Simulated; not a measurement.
PbI₂:
```cif
data_I2Pb
_chemical_formula_sum 'Pb1 I2'
_space_group_name_H-M_alt 'P-3m1'
_space_group_IT_number 164
_space_group_name_Hall '-P 3 2"'
_cell_length_a 4.67467
_cell_length_b 4.67467
_cell_length_c 7.84635
_cell_angle_alpha 90.000
_cell_angle_beta 90.000
_cell_angle_gamma 120.000
loop_
_atom_site_label
_atom_site_type_symbol
_atom_site_symmetry_multiplicity
_atom_site_Wyckoff_symbol
_atom_site_fract_x
_atom_site_fract_y
_atom_site_fract_z
_atom_site_occupancy
Pb1 Pb 1 a 0.00000 0.00000 0.00000 1
I1 I 2 d 0.33333 0.66667 0.23692 1
```

Relaxed at zero pressure with the unnamed program at the PBE level (PAW).

The volume is raised by 6 % and shape and atoms relax at that volume. What pressure results, and how do the axes share the change?

0.0 GPa; a 0.2 %, b 0.2 %, c 5.6 %; the energy rises by 1 meV/atom.

The gap sampled on the k-mesh is 2.45 eV before. And after?

2.47 eV.

Give the new structure.


Space group P-3m1 (No. 164); a = b = 4.684 Å, c = 8.282 Å, α = β = 90.00°, γ = 120.00°

```tsv
atom	site	symmetry	x	y	z
Pb	1a	-3m.	0.0000	0.0000	0.0000
I	2d	3m.	0.3333	0.6667	0.2237
```

The phase is kept; no other phase was compared at this pressure.

The PBE relaxation kept the symmetry of its start. The volume lies over 15 % above that of the usual cell of this phase: another minimum, or an error of the functional. A crystal of weakly bound layers computed without a dispersion correction: the cell and the soft elastic constants depend strongly on that. Scalar-relativistic: spin–orbit coupling is off unless named, which matters more the heavier the elements.

Potentials: the later of the program's two PAW sets.
